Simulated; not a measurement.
**Ce: computed property card**

Ce:
Space group Fm-3m (No. 225); a = 4.5763 Å, b = 4.5763 Å, c = 4.5763 Å, α = 90.00°, β = 90.00°, γ = 90.00°

```tsv
atom	site	symmetry	x	y	z
Ce	4a	m-3m	0.0000	0.0000	0.0000
```
(The calculation used a cell of 1 atom; values per cell refer to that cell.)

Space group Fm-3m (No. 225), fcc (Cu type); conventional cell a = b = c = 4.576 Å, α = β = γ = 90.00°.

Method: PBEsol (plane waves, PAW). Structure relaxed to zero pressure with the same functional. Other levels are named where they apply.

**Cell and energy**

| Property | Value |
|---|---|
| Volume per atom | 23.96 Å³ |
| Density | 9.71 g/cm³ |

**Electronic structure**

| Quantity | Result |
|---|---|
| Electronic character | metallic (no gap) |
| Density of states at the Fermi level | 1.7 states/eV per atom (mean over ±0.08 eV) |

**Magnetism**

| Property | Value |
|---|---|
| Magnetic order | non-magnetic (starting moments vanished) |

Its a lies over 2 % below tabulated measurements, which for a 4f metal can also mean another valence state (as α- against γ-cerium).

The cell was relaxed with PBEsol under the symmetry of its start. The workflow began spin-polarised and lost its moments. The volume lies over 15 % below that of the usual cell of this phase: another minimum, or an error of the functional. The 4f shell is in the valence. No Hubbard U is applied. Scalar-relativistic: spin–orbit coupling is off unless named, which matters more the heavier the elements.

Potentials: the later of the program's two PAW sets.
